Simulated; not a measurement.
The calculation used DFT PBE, scalar-relativistic, plane waves, PAW. All cells share a 420 eV cutoff and Γ-centred k meshes spaced at most about 0.3 Å⁻¹ (about 0.25 or finer for metals, 2π included). No spin polarisation.

These are static total energies at zero pressure.

Problem. Order these relaxed structures of Cd2TeO3 by energy, lowest first, with the energy over the lowest of them.
A.

Space group P6/mmm (No. 191). a = 5.747 Å, b = 5.747 Å, c = 3.200 Å, α = 90.00°, β = 90.00°, γ = 120.00°
```json
{"atom": "Cd", "site": "2d", "symmetry": "-6m2", "x": "0.3333", "y": "0.6667", "z": "0.5000"}
{"atom": "Te", "site": "1a", "symmetry": "6/mmm", "x": "0.0000", "y": "0.0000", "z": "0.0000"}
{"atom": "O", "site": "3f", "symmetry": "mmm", "x": "0.5000", "y": "0.0000", "z": "0.0000"}
```

B.

Space group P-6m2 (No. 187). a = 3.852 Å, b = 3.852 Å, c = 7.663 Å, α = 90.00°, β = 90.00°, γ = 120.00°
```tsv
atom	site	symmetry	x	y	z
Cd	2i	3m.	0.6667	0.3333	0.3204
Te	1a	-6m2	0.0000	0.0000	0.0000
O	1b	-6m2	0.0000	0.0000	0.5000
O	1c	-6m2	0.3333	0.6667	0.0000
O	1d	-6m2	0.3333	0.6667	0.5000
```

C.

Space group Cmmm (No. 65). a = 5.865 Å, b = 10.143 Å, c = 3.455 Å, α = 90.00°, β = 90.00°, γ = 90.00°
```tsv
atom	site	symmetry	x	y	z
Cd	4f	..2/m	0.2500	0.2500	0.5000
Te	2b	mmm	0.5000	0.0000	0.0000
O	4i	m2m	0.5000	0.2150	0.0000
O	2d	mmm	0.0000	0.0000	0.5000
```

D.

Space group P6/mmm (No. 191). a = 6.007 Å, b = 6.007 Å, c = 3.023 Å, α = 90.00°, β = 90.00°, γ = 120.00°
```
atom  site  symmetry       x       y       z
  Cd    2d      -6m2  0.3333  0.6667  0.5000
  Te    1b     6/mmm  0.0000  0.0000  0.5000
   O    3f       mmm  0.0000  0.5000  0.0000
```

Solution. A (0 meV/atom), C (213 meV/atom), D (248 meV/atom), B (584 meV/atom). Counting O or Te atoms around Cd (for each partner element, those within 1.25 times its shortest distance or 1.15 times the sum of covalent radii, where it is the nearest in units of that sum or under 1.3): A has Cd 6; C has Cd 8; D has Cd 9; B has Cd 9. D holds Te–Te chains (shortest 3.02 Å) (bonds between like non-metal atoms; other contacts aren't counted). All come from invented guesses.

These runs have no spin–orbit coupling, which can matter for Te. Cells relaxed within their symmetry can be saddle points. Some structure types and database cells were kept out of the candidates from the start, so a known form may be missing.
